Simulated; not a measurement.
Given:

LaCoSi₃:
```
LaCoSi3
1.0
   -2.08343     2.08343     4.82111
    2.08343    -2.08343     4.82111
    2.08343     2.08343    -4.82111
La Co Si
1 1 3
Direct
  0.00483   0.00483   0.00000
  0.66207   0.66207   0.00000
  0.42536   0.42536   0.00000
  0.26138   0.76138   0.50000
  0.76138   0.26138   0.50000
```

This is the r²SCAN-relaxed structure.

Question: All from r²SCAN (plane waves, PAW), unless another level is named. Estimate the electronic character.

Answer: metallic (no gap).

Question: Predict the density of states at the Fermi level.

Answer: 0.37 states/eV per atom (mean over ±0.08 eV).

Question: Give the formation energy from the elements (no fitted shifts).

Answer: -0.62 eV/atom.

Space group I4mm. The first step of the workflow began from a Materials Project structure, measured or hypothetical; the Crystallography Open Database copy checked does not list it. Its standing as an ambient phase is unchecked. Symmetry was held in the r²SCAN relaxation; whether a distortion lowers the energy is not shown. The run is not spin-polarised. The references are the lowest solids computed at this level, not always the standard phases. Scalar-relativistic: spin–orbit coupling is off unless named, which matters more the heavier the elements.

Potentials: the later of the program's two PAW sets.
